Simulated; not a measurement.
Given:

NbSiB:
```cif
data_B2Nb2Si2
_chemical_formula_sum 'Si2 B2 Nb2'
_space_group_name_H-M_alt 'P 1'
_space_group_IT_number 1
_cell_length_a 6.96006
_cell_length_b 6.96006
_cell_length_c 3.18652
_cell_angle_alpha 90.000
_cell_angle_beta 90.000
_cell_angle_gamma 152.584
loop_
_space_group_symop_operation_xyz
  'x, y, z'
loop_
_atom_site_label
_atom_site_type_symbol
_atom_site_fract_x
_atom_site_fract_y
_atom_site_fract_z
_atom_site_occupancy
Si1 Si 0.70214 0.29786 0.25000 1
Si2 Si 0.29786 0.70214 0.75000 1
B1 B 0.46757 0.53243 0.75000 1
B2 B 0.53243 0.46757 0.25000 1
Nb1 Nb 0.09760 0.90240 0.75000 1
Nb2 Nb 0.90240 0.09760 0.25000 1
```

This is the PBE-relaxed structure.

Task: All from PBE in a plane-wave PAW code, unless another level is named. Give the electronic character.

Result: metallic (no gap).

Task: And the formation energy from the elements (no fitted shifts)?

Result: -600 meV/atom.

Task: And the density of states at the Fermi level?

Result: 0.13 states/eV per atom (mean over ±0.08 eV).

Space group Cmcm. The start of the workflow was typed in or built on a structure type; neither database checked (COD, Materials Project) lists it. Its standing as an ambient phase is unchecked. The PBE relaxation kept the symmetry of its start; its stability against distortions is not shown here. No spin polarisation was allowed. The references are the lowest solids computed at this level, not always the standard phases. Spin–orbit coupling is left out wherever it is not named.

Potentials: the earlier of the program's two PAW sets.
